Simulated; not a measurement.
One crystal and one scan (frozen-phonon scan) at two levels, PBEsol (plane waves to 420 eV, PAW, scalar-relativistic) and PBE (plane waves to 420 eV, PAW, scalar-relativistic), each from its own relaxed cell and on its own mesh. The cell shown is that of PBEsol.

Relaxed hypothetical Hf (diamond):

```
CELL_PARAMETERS angstrom
      0.00000     3.18808     3.18808
      3.18808     0.00000     3.18808
      3.18808     3.18808     0.00000
ATOMIC_POSITIONS crystal
  Hf 0.25000 0.25000 0.25000
  Hf 0.00000 0.00000 0.00000
```

The atoms are displaced by Q × the pattern below (from a DFPT mode at Γ, largest move 1; Q in Å), at fixed cell. It is one choice among 3 degenerate patterns.

```tsv
atom	x	y	z
Hf1	0.000	0.000	1.000
Hf2	0.000	0.000	-1.000
```

Hf is run without spin polarisation. Hf was placed on the diamond prototype; in this space group it isn't among the measured cells at hand, so it is a hypothetical phase, unless it forms under other conditions; the measured ambient cells at hand have space group No. 194. Hf was relaxed with its symmetry unable to fall, and the structure is a saddle: at both levels it has imaginary phonons away from Γ, which this scan doesn't probe. Spin-orbit coupling is left out, though Hf is heavy. With partly filled bands, energies and forces of such displacements shift with the k mesh and the smearing. Percentages come from the unrounded values. Both scans cover Q from -0.100 to 0.100 Å.

Results of PBEsol:

| Quantity | Value |
|---|---|
| Lattice constant a (Å) | 6.376 |
| Energy at Q = 0.100 Å (meV/cell) | 18.7 |
| Harmonic wavenumber from the curvature (finite differences) (cm⁻¹ (negative: imaginary)) | 62 |
| Space group of the distorted cell | Imma (No. 74), lowered from Fd-3m |
| Symmetry of the curve | even: the same for both signs |
| Shape of the curve | a single well with its minimum at or next to zero displacement |

Estimate the PBE values.


```tsv
quantity	PBE	PBEsol − PBE
Lattice constant a (Å)	6.545	-0.169 (-2.6 %)
Energy at Q = 0.100 Å (meV/cell)	23.9	-5.2 (-22 %)
Harmonic wavenumber from the curvature (finite differences) (cm⁻¹ (negative: imaginary))	69	-7 (-10 %)
```

PBEsol gives the lower value for: lattice constant a; energy at Q = 0.100 Å; harmonic wavenumber from the curvature. The size of the wavenumber difference isn't settled: DFPT at Γ gives 66 cm⁻¹ with PBEsol (on a slightly denser k mesh than the scan's) and 69 cm⁻¹ with PBE, which are closer together than the finite-difference values. Both give the same space group of the distorted cell: Imma (No. 74), lowered from Fd-3m.

(For displaced atoms, the force is minus the slope of the energy, and its curvature is a force constant, which sets phonon frequencies.)
